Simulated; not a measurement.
Calculated 135Ba nuclear quadrupole resonance for BaZnSbF

Cell: a structure deposited in the COD, atoms as given.

```cif
data_structure
_symmetry_space_group_name_H-M 'P 1'
_symmetry_Int_Tables_number 1
_cell_length_a 4.4383
_cell_length_b 4.4383
_cell_length_c 9.7789
_cell_angle_alpha 90.000
_cell_angle_beta 90.000
_cell_angle_gamma 90.000
_cell_volume 192.63
loop_
_atom_site_label
_atom_site_type_symbol
_atom_site_fract_x
_atom_site_fract_y
_atom_site_fract_z
_atom_site_occupancy
Ba1 Ba 0.00000 0.50000 0.35079 1
Ba2 Ba 0.50000 0.00000 0.64921 1
Zn3 Zn 0.50000 0.50000 0.00000 1
Zn4 Zn 0.00000 0.00000 0.00000 1
Sb5 Sb 0.50000 0.00000 0.16604 1
Sb6 Sb 0.00000 0.50000 0.83396 1
F7 F 0.50000 0.50000 0.50000 1
F8 F 0.00000 0.00000 0.50000 1
```

Sites (sets of like atoms) are named by element and the number of their first atom in this list.

Level of theory: DFT, PBE, plane waves and PAW, scalar-relativistic, 420 eV cutoff, Γ-centred 8×8×4 k-points, Fermi–Dirac smearing 0.05 eV.

135Ba: I = 3/2, Q = 153.0 mb (year-2017 value). Static lattice, zero field.

**Question.** At which frequencies do the 135Ba NQR lines lie?

**Answer.** For I = 3/2 there is one line, ν = (|C_Q|/2)(1 + η²/3)^½.

```csv
site,atoms,V_zz (10²¹ V/m²),C_Q (MHz),η,line frequencies (MHz)
Ba,"1, 2",3.47,12.8,0.00,6.41
```

**Question.** And for 137Ba (I = 3/2, Q = 236.0 mb) on Ba?

**Answer.** C_Q scales with Q to 19.8 MHz, with lines at 9.89 MHz.

An axis of threefold or higher order runs through Ba, so V_zz lies along it and η is zero.

The run finds no gap above 0.1 eV (a metal, or nearly one), so the gradients can move by 10 % or more with the k-mesh. Without spin–orbit coupling (the program notes it for Ba and Sb) the gradients can shift by some per cent, and by up to a factor of two, as the program warns.

The run took 61 s of wall time (61 s of CPU time) and 0.71 GiB at its peak, on 1 thread of Arm Neoverse V1 (aarch64; 28 cores open to the job, memory cap 3.0 GiB, no GPU), a shared host with a load of 0.7 a core.
